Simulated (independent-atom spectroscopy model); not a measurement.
Simulated: specular X-ray reflectivity by Parratt recursion with Névot-Croce roughness and Henke factors; no beam divergence or background; θ is the grazing angle of incidence, not 2θ. Photon energy 8047.8 eV (λ = 1.5406 Å).

Q: A film of GaP lies on Si (density 2.33 g/cm³, roughness 0.82 nm). What thickness, density and surface roughness give this curve?

(θ (°), log₁₀ R): (0.080, -0.01), (0.110, -0.01), (0.140, -0.01), (0.170, -0.02), (0.200, -0.03), (0.230, -0.04), (0.260, -0.12), (0.290, -0.89), (0.320, -0.94), (0.350, -1.27), (0.380, -1.87), (0.410, -1.60), (0.440, -1.77), (0.470, -2.32), (0.500, -2.25), (0.530, -2.13), (0.560, -2.39), (0.590, -2.82), (0.620, -2.66), (0.650, -2.57), (0.680, -2.81), (0.710, -3.19), (0.740, -3.05), (0.770, -2.94), (0.800, -3.13), (0.830, -3.49), (0.860, -3.42), (0.890, -3.28), (0.920, -3.40), (0.950, -3.72), (0.980, -3.76), (1.010, -3.60), (1.040, -3.65), (1.070, -3.92), (1.100, -4.06), (1.130, -3.91), (1.160, -3.90), (1.190, -4.11), (1.220, -4.31), (1.250, -4.22), (1.280, -4.16), (1.310, -4.29), (1.340, -4.52), (1.370, -4.51), (1.400, -4.42), (1.430, -4.49), (1.460, -4.69), (1.490, -4.77), (1.520, -4.69), (1.550, -4.70), (1.580, -4.86), (1.610, -5.00), (1.640, -4.96), (1.670, -4.93), (1.700, -5.04), (1.730, -5.19), (1.760, -5.21), (1.790, -5.18), (1.820, -5.24), (1.850, -5.37)

A: The curve was made with thickness 33.4 nm, density 3.77 g/cm³ and roughness 0.51 nm. In a fit the fringe spacing fixes the thickness, the fringe contrast, and the critical angle where the film's is the higher one, the density, and the decay at high angle the roughness. Three successive clear minima on this grid, from 1.49° to 1.76°, give λ/(2Δsin θ) ≈ 33 nm without a refraction correction.
